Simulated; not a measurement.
AgI:
```yaml
crystal:
  lattice:
    - [4.68528, 0.00000, 0.00000]
    - [-2.34264, 4.05757, 0.00000]
    - [0.00000, 0.00000, 7.66208]
  atoms:
    - { symbol: I, position: [0.33333, 0.66667, 0.00245] }
    - { symbol: I, position: [0.66667, 0.33333, 0.50245] }
    - { symbol: Ag, position: [0.33333, 0.66667, 0.62755] }
    - { symbol: Ag, position: [0.66667, 0.33333, 0.12755] }
```

Relaxed with PBE.

Problem. Give charges and volumes of the independent atoms from Bader basins, with the unnamed program at the PBE level (PAW).

Solution. 

```tsv
atom	Bader charge (e)	Bader volume (Å³)
I1	-0.29	44.3
Ag3	+0.29	26.8
```

Space group P6_3mc (wurtzite). The cell was relaxed with PBE under the symmetry of its start; phonons on a q-mesh show no instability. No spin polarisation was allowed. Spin–orbit coupling is left out wherever it is not named.

Potentials: the later of the program's two PAW sets.
